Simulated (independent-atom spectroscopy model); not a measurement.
Calculated thin-foil intensities (RBEB ionisation, xraylib yields and rates) for an ideal detector. Only a fixed set of main lines is modelled (Kα, Kβ; from Sc Lℓ, Lη, Lα, Lβ1-4,6,15, Lγ1-3; from Gd Mα and Mβ, which are rough), and Siegbahn partners within 80 eV are merged at their weighted mean. Lines under 0.5 % are left out. Conditions: 100 keV beam, spectrum up to 20 keV.

Q: Which composition gives this spectrum?

| energy (keV) | relative intensity |
| --- | --- |
| 1.709 | 94.5 |
| 1.766 | 29.6 |
| 2.307 | 100.0 |
| 2.422 | 58.3 |
| 2.464 | 6.2 |
| 2.525 | 29.6 |
| 7.173 | 2.1 |
| 8.140 | 45.5 |
| 8.428 | 0.51 |
| 9.213 | 3.5 |
| 9.343 | 18.8 |
| 9.419 | 1.6 |
| 9.488 | 4.5 |
| 9.651 | 8.0 |
| 10.731 | 3.0 |
| 10.839 | 26.4 |
| 10.895 | 3.5 |
| 11.251 | 2.0 |
| 12.691 | 1.3 |
| 12.976 | 5.7 |
| 13.024 | 9.8 |
| 13.211 | 1.4 |
| 15.248 | 2.0 |

In this model the signal per atom, relative to the largest, is 1.00 for the peak at 1.709, 0.529 for the peak at 2.307, 0.924 for the peak at 2.422.

A. Ta₃Bi₂S₆
B. Ta₂BiS₈
C. Ta₃Bi₂S₁₂
D. Ta₂BiS₂

A: A. Assignments: 1.709 Ta Mα1,2, 1.766 Ta Mβ, 2.307 S Kα1,2, 2.422 Bi Mα1,2, 2.464 S Kβ1,3, 2.525 Bi Mβ, 7.173 Ta Lℓ, 8.140 Ta Lα1,2, 8.428 Ta Lη, 9.213 Ta Lβ4, 9.343 Ta Lβ1, 9.419 Bi Lℓ, 9.488 Ta Lβ3, 9.651 Ta Lβ2,15, 10.731 Bi Lα2, 10.839 Bi Lα1, 10.895 Ta Lγ1, 11.251 Ta Lγ2,3, 12.691 Bi Lβ4, 12.976 Bi Lβ2,15, 13.024 Bi Lβ1, 13.211 Bi Lβ3, 15.248 Bi Lγ1. Intensity over signal per atom gives Ta 94.5/1.00 ≈ 95, S 100.0/0.529 ≈ 190, Bi 58.3/0.924 ≈ 63, in the ratio 3 : 6 : 2.
